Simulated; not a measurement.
## Property card for MgTiNO

MgTiNO:
```
MgTiNO
1.0
    2.95591     0.00000     0.00000
    0.00000     2.95591     0.00000
    0.00000     0.00000     4.30975
Ti N Mg O
1 1 1 1
Cartesian
  0.00000   0.00000   0.00000
  1.47795   1.47795   0.00000
  1.47795   1.47795   2.15488
  0.00000   0.00000   2.15488
```

Space group P4/mmm (No. 123); conventional cell a = b = 2.9559 Å, c = 4.3098 Å, α = β = γ = 90.00°.

Method: PBEsol in a plane-wave PAW code. Structure relaxed to zero pressure with the same functional. Other levels are named where they apply.

### Cell and energy

| Quantity | Value |
|---|---|
| Volume per atom | 9.41 Å³ |
| Density | 4.51 g/cm³ |
| Formation energy from the elements (no fitted shifts) | -2.11 eV/atom |

### Electronic structure

| Quantity | Result |
|---|---|
| Electronic character | metallic (no gap) |
| Density of states at the Fermi level | 0.34 states/eV per atom (mean over ±0.08 eV) |

### Magnetism

| Item | Value |
|---|---|
| Magnetic order | non-magnetic (starting moments vanished) |

### Mechanics

| Quantity | Result |
|---|---|
| Bulk modulus (Birch–Murnaghan fit) | 214 GPa |
| Pressure derivative B′ | 4.5 |
| Elastic constants (relaxed ions, GPa) | C11 = 456, C12 = 128, C13 = 116, C33 = 346, C44 = 161, C66 = 182 |
| Mechanical stability | stable (all eigenvalues of C positive) |
| Hill bulk and shear moduli | 218 and 159 GPa |
| Young's modulus | 385 GPa |
| Poisson's ratio | 0.21 |
| Debye temperature from the elastic constants | 927 K |

### Phonons

| Item | Value |
|---|---|
| Highest zone-centre frequency | 547 cm⁻¹ |
| Zone-centre stability | no imaginary mode at Γ |

The start of the workflow was typed in or built on a structure type; neither database checked (COD, Materials Project) lists it. Whether it is the stable phase at ambient conditions was not checked. The cell was relaxed with PBEsol under the symmetry of its start. The workflow began spin-polarised and lost its moments. The compound may be a true metal, but semilocal functionals without U, or a wrong spin order, can also close a gap. As this level gives no gap, shear constants depend on the k-mesh and smearing (Fermi–Dirac, 0.1 eV here). As this level gives no gap, phonon frequencies hold no LO–TO term and depend on the k-mesh and smearing (Fermi–Dirac, 0.1 eV here). On the denser mesh and wider smearing of the elastic run this cell carries a stress of 0.4 GPa. The references are the lowest solids computed at this level, not always the standard phases (solids in place of the gases).

Potentials: the earlier of the program's two PAW sets. The files were generated under PBE; for other functionals the program regenerates the frozen cores, and for LDA and PBEsol the local potential too.
